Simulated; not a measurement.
An input:

Input:
```yaml
crystal:
  lattice:
    - [4.0332537448, 0.0, 0.0]
    - [0.0, 4.0332537448, 0.0]
    - [0.0, 0.0, 4.0332537448]
  atoms:
    - { symbol: Y, position: [0.0, 0.0, 0.0], spin: 0.03 }
    - { symbol: Nb, position: [0.5, 0.5, 0.5], spin: 0.12 }
    - { symbol: N, position: [0.5, 0.5, 0.0], spin: -0.26 }
    - { symbol: N, position: [0.5, 0.0, 0.5], spin: -0.26 }
    - { symbol: N, position: [0.0, 0.5, 0.5], spin: -0.26 }
kpoints:
  mp_grid: { grid: [10, 10, 10] }
hamiltonian:
  xc: r2scan
  pseudopotentials: { paw: { folder: ./paw }, kind: paw }
magnetization: { spin_polarized: true }
scf:
  occupations: { method: gaussian, width: 0.05 }
relax:
  f_tol: 0.002
  max_steps: 60
  cell: { stress_tol: 0.015 }
output: { eigenvalues: true, populations: true }
```

### Question
How many symmetry operations and irreducible k-points will the run report?

### Answer
48 operations, 56 of 1000 k-points.

### Question
With a cutoff of 500 eV, how many plane waves at Γ?

### Answer
1743.

It took around 80 core-seconds (rough) on shared server cores.

Space group Pm-3m (cubic perovskite). The start of the workflow was typed in or built on a structure type; neither database checked (COD, Materials Project) lists it. Its standing as an ambient phase is unchecked. The cell was relaxed with r²SCAN under the symmetry of its start; whether a distortion lowers the energy is not shown. The run began spin-polarised and kept a small total moment, about 0.24 μB per cell in size; whether this is the lowest magnetic state is not shown.

Potentials: the earlier of the program's two PAW sets. The files were generated under PBE; for other functionals the program regenerates the frozen cores, and for LDA and PBEsol the local potential too.

The program is a plane-wave DFT code.
